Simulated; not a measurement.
Monolayer Hf2CF2 (M2XT2 MXene (fcc sites)-type, P-3m1 in the vacuum cell, 5 atoms) under equal strain ε along x and y, atoms relaxed, PBE in a plane-wave PAW code. Strained cells keep size and symmetry, so buckling is not allowed; words on stability below refer to the unstrained layer.

```tsv
ε (%)	tension xx (N/m)
-4	?
-2	-4.91
0	0.01
2	4.43
4	8.24
```

Q: Fit the shown tensions and predict the withheld one.

A: A parabola gives σ = 0.03 + 233.2ε + (-694)ε² N/m, whose slope estimates C11 + C12. At ε = -0.04 that is -10.41 N/m. The run itself gave -9.06 N/m.

The layer was typed in or built on a layer type; whether it exists free-standing was not checked. Symmetry was held in the PBE relaxation; its stability against distortions is not shown here. The run is not spin-polarised. Scalar-relativistic: spin–orbit coupling is off unless named, which matters more the heavier the elements.

Potentials: the later of the program's two PAW sets.
